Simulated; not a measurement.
# Run, Lu2Pd2Pb

input.yaml

```yaml
crystal:
  lattice:
    - [7.62544, 0.076755, -0.134457]
    - [0.076755, 7.468397, 0.131168]
    - [-0.062219, 0.060697, 3.50685]
  atoms:
    - { symbol: Pd, position: [0.394662, 0.86495, 0.030646] }
    - { symbol: Pd, position: [0.141657, 0.364922, 0.019561] }
    - { symbol: Pd, position: [0.626181, 0.137484, 0.042311] }
    - { symbol: Pd, position: [0.913086, 0.658006, 0.985319] }
    - { symbol: Lu, position: [0.188721, 0.658899, 0.561581] }
    - { symbol: Lu, position: [0.346334, 0.126684, 0.427449] }
    - { symbol: Lu, position: [0.839364, 0.345561, 0.521034] }
    - { symbol: Lu, position: [0.675347, 0.822162, 0.404419] }
    - { symbol: Pb, position: [0.002108, 0.977611, 0.017844] }
    - { symbol: Pb, position: [0.506585, 0.535455, 0.001988] }
kpoints:
  mp_grid: { grid: [3, 3, 5], shift: [0.0, 0.5, 0.5] }
magnetization:
  spin_polarized: false
scf:
  occupations: { method: fermi_dirac }
  lower_state_search: "off"
  max_iter: 200
hamiltonian:
  pseudopotentials: { kind: paw }
  xc: { exchange: b88, correlation: lda }
basis:
  ecutwfc: 420
  fft_grid_basis: typed
output:
  forces: true
  stress: true
  eigenvalues: true
  bader: true
  populations: true
  elf: true
  write_potential: true
  volumetric_format: npy
  dos:
    e_range: [-12, 8]
    de: 0.05
    projected: { site_lists: { Lu: [Lu], Pb: [Pb], Pd: [Pd] } }
checkpoint:
  read: saved_state
```

The saved state is an earlier solution for the same cell, perhaps on another mesh. 

Output (shortened):

```
Free energy (F): -111667.2900 eV
Harris-Foulkes:  -111667.2900 eV  (|F-HF|=1.44e-8)
Internal energy: -111667.1545 eV  (E = F + TS)
E sigma→0 (E₀):  -111667.2222 eV
Entropy (-TS):   -0.1355 eV (-13.549 meV/atom)
Fermi energy:    18.0021 eV
--- Per-component energies (eV) ---
  E_band       = -266.3314
  E_kinetic    = 4370.8048
  E_local      = -36626.9251  (includes V_loc(G=0)·N_el)
  E_nonlocal   = 3867.5396
  E_hartree    = 15490.4306
  E_xc         = -2065.3976
  E_vxc        = -2205.8377  (∫ρ·V_xc dr)
  E_paw        = -66295.4605  (= ΣΔE_a)
  E_vpaw       = -652.7703  (= ΣTr[D̂ρ^β])
  E_aug_tail   = 0.0010  (compensation charges beyond the density's cutoff)
  E_ewald      = -30404.7070
  E_core_change = -3.4402  (= ΣΔE_core)
  E_smearing   = -0.1355  (= −TS)
--- Forces (eV/Å), atoms counted from 1 ---
  atom   1  Pd    -1.8757     0.0447    -2.1755
  atom   2  Pd    -0.1964    -0.4771    -0.0664
  atom   3  Pd     1.1509     1.0221    -1.5054
  atom   4  Pd    -1.5970    -2.9346     0.0857
  atom   5  Lu     0.0607    -0.0245    -1.3774
  atom   6  Lu    -1.4427     2.6822     2.5437
  atom   7  Lu    -0.0171    -0.2535     0.0420
  atom   8  Lu     2.0132     0.2637     2.8151
  atom   9  Pb     0.8929     3.3906    -0.2030
  atom  10  Pb     1.0112    -3.7134    -0.1587
--- Stress (GPa, compression-positive) ---
       24.9589      -0.6762       1.8898
       -0.6762      31.0711       0.5409
        1.8898       0.5409      21.2869
  P = ⅓ Tr σ = 25.7723 GPa (257.723 kbar)
--- Löwdin populations: 10 sites ---
  site symbol       q [e]
     0     Pd     17.2208
     1     Pd     17.3028
     2     Pd     17.2803
     3     Pd     17.2790
     4     Lu     25.2364
     5     Lu     25.2628
     6     Lu     25.0995
     7     Lu     25.2288
     8     Pb     14.5364
     9     Pb     14.4954
  spilling = 0.0053 (of n_electrons = 200.0000)
```

Origin: a strained cell with displaced atoms, so it need not be a known compound. Caveats: the k mesh is coarse if the cell is a metal; atoms or cell far from equilibrium; forces of this functional can be a tenth off on these datasets.

Cost: the run behind this (10 atoms in its input) took 5.3 min of wall time on one thread (processor not recorded). The program was a development build.
